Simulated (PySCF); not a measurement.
**Cl3Sc (SMILES [Cl][Sc]([Cl])[Cl]): values from several kinds of calculation**

**Molecular properties.** Dipole moment: 0.00 D (CAM-B3LYP/def2-TZVPD, PySCF) [1]. Dipole moment: 0.00 D (HF/def2-TZVPD, PySCF) [2]. Highest occupied level: -10.63 eV (CAM-B3LYP/def2-TZVPD, PySCF) [1]. Highest occupied level: -12.49 eV (HF/def2-TZVPD, PySCF) [2]. Mean static polarisability: 75.0 bohr³ (CAM-B3LYP/def2-TZVPD, PySCF) [1]. Mean static polarisability: 66.3 bohr³ (HF/def2-TZVPD, PySCF) [2]. Orbital gap: 8.27 eV (CAM-B3LYP/def2-TZVPD, PySCF) [1]. Orbital gap: 12.34 eV (HF/def2-TZVPD, PySCF) [2].

[1] gas phase, geometry ωB97X-D3(BJ)/def2-SVP. [2] gas phase, planar geometry (D3h) from B3LYP-D3(BJ)/def2-SVP, which is not a minimum at that level; the zero dipole follows from the planar symmetry.

Each value carries the errors of the level beside it; levels differ from row to row.
